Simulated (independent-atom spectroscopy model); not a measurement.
## Li₄Mn₃V₂Sb₃O₁₆: electron backscattering and penetration

Material: Li₄Mn₃V₂Sb₃O₁₆, density 4.623 g/cm³ (from a DFT-relaxed cell). Monte Carlo simulation with 6000 electron tracks, free-atom Dirac elastic cross sections and the Joy-Luo stopping power; no straggling, secondaries or channelling.

Beam tilt 45° from the normal.

| beam (keV) | backscatter coefficient | mean exit energy / beam energy | depth holding 99 % of tracks (nm) | median deposition depth (nm) | radius holding 90 % of exits (nm) |
| --- | --- | --- | --- | --- | --- |
| 3 | 0.36 | 0.69 | 87 | 24 | 55 |
| 5 | 0.36 | 0.70 | 190 | 54 | 120 |
| 10 | 0.37 | 0.71 | 590 | 170 | 370 |

Run: 0.56 s of CPU time on 1 thread of Intel(R) Xeon(R) Processor @ 2.60GHz (shared host), peak memory 0.87 GiB.
